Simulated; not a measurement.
Au:
```
Au
1.0
    4.47463     0.00000     0.00000
   -2.23732     3.87515     0.00000
    0.00000     0.00000    26.00000
Au
2
Direct
  0.33333   0.66667   0.50000
  0.66667   0.33333   0.50000
```
The layer is periodic in x and y and isolated along z.

Relaxed with PBE.

Problem. Tabulate the total density of states from DFT-PBE with PAW potentials.

Solution. States/eV per cell of 2 atoms, means over 0.25 eV bins, energy of the bin centre from the Fermi level.

| E (eV) | total |
|---|---|
| -5.55 | 0.00 |
| -5.30 | 0.76 |
| -5.05 | 1.14 |
| -4.80 | 5.63 |
| -4.55 | 0.47 |
| -4.30 | 7.11 |
| -4.05 | 6.22 |
| -3.80 | 1.76 |
| -3.55 | 3.48 |
| -3.30 | 5.26 |
| -3.05 | 5.95 |
| -2.80 | 2.30 |
| -2.55 | 1.24 |
| -2.30 | 4.58 |
| -2.05 | 9.72 |
| -1.80 | 10.05 |
| -1.55 | 4.48 |
| -1.30 | 8.59 |
| -1.05 | 4.87 |
| -0.80 | 1.69 |
| -0.55 | 1.46 |
| -0.30 | 1.00 |
| -0.05 | 0.28 |
| 0.20 | 0.66 |
| 0.45 | 0.85 |
| 0.70 | 0.62 |
| 0.95 | 0.54 |
| 1.20 | 0.49 |
| 1.45 | 0.45 |
| 1.70 | 0.41 |
| 1.95 | 0.38 |
| 2.20 | 0.41 |
| 2.45 | 0.73 |
| 2.70 | 1.03 |
| 2.95 | 1.08 |
| 3.20 | 1.26 |
| 3.45 | 0.82 |
| 3.70 | 1.39 |
| 3.95 | 1.39 |
| 4.20 | 1.19 |
| 4.45 | 1.50 |
| 4.70 | 1.65 |

Space group P6/mmm (flat honeycomb-type). The layer was typed in or built on a layer type; whether it exists free-standing was not checked. It is flat by the symmetry kept. The cell was relaxed with PBE under the symmetry of its start; its stability against distortions is not shown here. Spin–orbit coupling is left out wherever it is not named.

Potentials: the later of the program's two PAW sets.
